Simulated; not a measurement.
Structure search for LaGdO₃

These are results of DFT PBE, scalar-relativistic, plane waves, PAW, not measurements. Settings: cutoff 420 eV, Γ-centred meshes spaced at most about 0.3 Å⁻¹, and about 0.25 Å⁻¹ or finer for metals (2π included), Gaussian smearing. Spin is collinear.

The zero of energy is the elements' standard structures at the same level (O₂ as a molecule); no fitted shifts are applied.

These are static total energies at zero pressure. The comparison covers the computed candidates alone. Kohn–Sham gaps at this level usually fall short of measured ones. In such compounds of Gd a zero gap at this level may well be an artefact, since no Hubbard U is applied. Another magnetic order may lie lower.

Invented guesses were relaxed alike, and ends that match in structure, energy and magnetic state were merged. ΔE counts from the first row. Coordination counts O atoms around Gd and La (those within 1.25 times the shortest such distance or 1.15 times the sum of covalent radii; a plus sign parts nearer from farther groups; the shortest distance is added where it is long for a bond). The ends were matched against large subsets of the Crystallography Open Database and the Materials Project, so a missing match doesn't prove that a structure is unreported.

| # | reached from | type and space group | atoms | Å³/atom | coordination | ΔE (meV/atom) | gap on mesh (eV) | moments | in databases |
| --- | --- | --- | --- | --- | --- | --- | --- | --- | --- |
| 1 | MgTlF3 type (Amm2) | Amm2 (No. 38) | 5 | 18.8 | La 1+4, Gd 4+2 | 0 | 2.58 | parallel, 6.7 μB | no match |
| 2 | Rb3AuO type (Pm-3m) | cubic perovskite, Pm-3m (No. 221) | 5 | 16.8 | La 12, Gd 6 | 342 | 0.59 | parallel, 6.7 μB | no match |
| 3 | random cell | cubic perovskite, Pm-3m (No. 221) | 5 | 18.9 | La 6, Gd 12 from 3.2 Å | 898 | 0.00 | parallel, 6.7 μB | no match |

The lowest: Space group Amm2 (No. 38), orthorhombic, a = 4.167 Å, b = 6.360 Å, c = 7.079 Å. La is surrounded by 1 O at 2.21 Å, 4 O at 2.53 Å, 2 O at 3.45 Å, 2 Gd at 3.50 Å and 4 Gd at 3.87 Å; Gd is surrounded by 4 O at 2.17–2.20 Å, 2 O at 2.69 Å, 2 La at 3.50 Å and 4 La at 3.87 Å; O on a site of symmetry mm2 is surrounded by 2 Gd at 2.17 Å and 1 La at 2.21 Å; O on a site of symmetry m is surrounded by 1 Gd at 2.20 Å, 2 La at 2.53 Å, 1 Gd at 2.69 Å and 1 O at 2.70 Å. Its energy over the elements is −3.177 eV/atom. It lies below the elements, which doesn't yet make it stable against other compounds or structures. An observed structure of this formula, if there is one, may be missing.

```cif
data_structure
_symmetry_space_group_name_H-M 'Amm2'
_symmetry_Int_Tables_number 38
_cell_length_a 4.1666
_cell_length_b 6.3595
_cell_length_c 7.0794
_cell_angle_alpha 90.000
_cell_angle_beta 90.000
_cell_angle_gamma 90.000
_cell_volume 187.59
loop_
_atom_site_label
_atom_site_type_symbol
_atom_site_symmetry_multiplicity
_atom_site_Wyckoff_symbol
_atom_site_fract_x
_atom_site_fract_y
_atom_site_fract_z
_atom_site_occupancy
La1 La 2 b 0.50000 0.50000 0.62867 1
Gd1 Gd 2 a 0.00000 0.50000 0.02553 1
O1 O 2 b 0.50000 0.50000 0.94027 1
O2 O 4 d 0.00000 0.78749 0.19777 1
```

The second: Space group Pm-3m (No. 221), cubic, a = 4.382 Å. Around La lie 12 O at 3.10 Å and 8 Gd at 3.80 Å; Gd has 6 O at 2.19 Å and 8 La at 3.80 Å; O is surrounded by 2 Gd at 2.19 Å, 4 La at 3.10 Å and 8 O at 3.10 Å. Counting O atoms around Gd and La, the first has La 1+4, Gd 4+2 and the second has La 12, Gd 6. Cells relaxed within their symmetry can be saddle points. Some candidate types were left out of the draw beforehand, so a known form may be missing.
